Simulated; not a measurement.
The start is a generated trial cell of Cd in the AFLOW prototype A_tI8_139_h (as in C). Cell shape, volume and atoms are optimised at zero target pressure with r2SCAN (plane waves to 500 eV, PAW, scalar-relativistic). The first steps use a coarse 10×10×10 k-mesh.

Initial structure:
```
CELL_PARAMETERS angstrom
     -3.35146     3.35146     1.92408
      3.35146    -3.35146     1.92408
      3.35146     3.35146    -1.92408
ATOMIC_POSITIONS crystal
  Cd 0.17916 0.17916 0.35832
  Cd 0.82084 0.17916 0.00000
  Cd 0.17916 0.82084 0.00000
  Cd 0.82084 0.82084 0.64168
```

```yaml
largest_initial_force: 0.07 eV/Å, on Cd1, Cd2, Cd3, Cd4 (atoms numbered as listed)
outcome: The space group goes from I4/mmm (No. 139) to Pm-3m (No. 221); the end is AFLOW prototype A_cP1_221_a (A_h), with 1 atom in the primitive cell
energy_released: 1.43 eV/atom
volume_change: +18.2 %, from 21.61 to 25.54 Å³/atom
Shortest distances (start → end): "The closest pairs of elements (up to four, under 3.6 Å), start → end: Cd–Cd 2.35 → 2.95 Å"
optimiser_moves: 23
```

The end point of the relaxation:

Space group Pm-3m (No. 221); a = b = c = 2.9450 Å, α = β = γ = 90.00°

```csv
atom,site,symmetry,x,y,z
Cd,1b,m-3m,0.5000,0.5000,0.5000
```

Final values are on a 16×16×16 k-mesh of the relaxed cell. No spin polarisation in the result.

The run could not lose the symmetry of its start, so the end can be a saddle point.

The relaxed structure here is a generated cell of Cd: the first start was made by placing the elements on the sites of a structure type, and the end was not matched to a known phase here, so it may be hypothetical. Known forms of Cd include space group No. 194.
